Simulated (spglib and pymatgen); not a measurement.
```cif
data_Li2NiO2
_chemical_formula_sum 'Li2 Ni1 O2'
_space_group_name_H-M_alt 'P-3m1'
_space_group_IT_number 164
_space_group_name_Hall '-P 3 2"'
_cell_length_a 3.09002
_cell_length_b 3.09002
_cell_length_c 4.98868
_cell_angle_alpha 90.000
_cell_angle_beta 90.000
_cell_angle_gamma 120.000
loop_
_atom_site_label
_atom_site_type_symbol
_atom_site_symmetry_multiplicity
_atom_site_Wyckoff_symbol
_atom_site_fract_x
_atom_site_fract_y
_atom_site_fract_z
_atom_site_occupancy
Li1 Li 2 d 0.66667 0.33333 0.14223 1
Ni1 Ni 1 b 0.00000 0.00000 0.50000 1
O1 O 2 d 0.33333 0.66667 0.26597 1
```

Problem. Do the factor-group analysis of the Γ-point phonons.

Solution. Point group -3m, 5 atoms in the primitive cell, 15 modes. Γ = 2A1g + 2Eg + 3A2u + 3Eu. Acoustic: A2u + Eu. IR active: 2A2u + 2Eu. Raman active: 2A1g + 2Eg. Silent: none. (Labels as in phonopy's character tables, standard setting.)

Structure: Materials Project mp-19308, relaxed with DFT. By spglib and pymatgen, symprec 0.01 Å.
